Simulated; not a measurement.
hypothetical Te (diamond)

```xyz
2
Lattice="0.0000 3.5303 3.5303 3.5303 0.0000 3.5303 3.5303 3.5303 0.0000" Properties=species:S:1:pos:R:3 pbc="T T T"
Te     1.7651     1.7651     1.7651
Te     0.0000     0.0000     0.0000
```

Method: PBEsol (plane waves to 420 eV, PAW, scalar-relativistic). Harmonic phonons by density-functional perturbation theory on a 12×12×12 k mesh, in cm⁻¹ and rounded to 5; i marks imaginary ones, q is in fractions of the reciprocal vectors of the cell shown, and the three acoustic modes at Γ are left out. Spin-orbit coupling is left out, though Te is heavy. Te was placed on the diamond prototype; in this space group it isn't among the measured cells at hand, so it is a hypothetical phase, unless it forms under other conditions. Te was relaxed with its symmetry unable to fall.

Task: Does any mode at Γ, L = (0.5, 0.0, 0.0), X = (0.5, 0.5, 0.0) come out imaginary?

Result: Unstable at this level: the lowest mode is 145i cm⁻¹ at Γ.

Task: List the wavenumbers at Γ, L = (0.5, 0.0, 0.0), X = (0.5, 0.5, 0.0), with degeneracies.

Result: 
```csv
q,wavenumbers (cm⁻¹)
Γ,145i (×3)
"L = (0.5, 0.0, 0.0)","115i (×2), 25i (×2), 60, 65"
"X = (0.5, 0.5, 0.0)","70i (×2), 30i (×2), 70 (×2)"
```
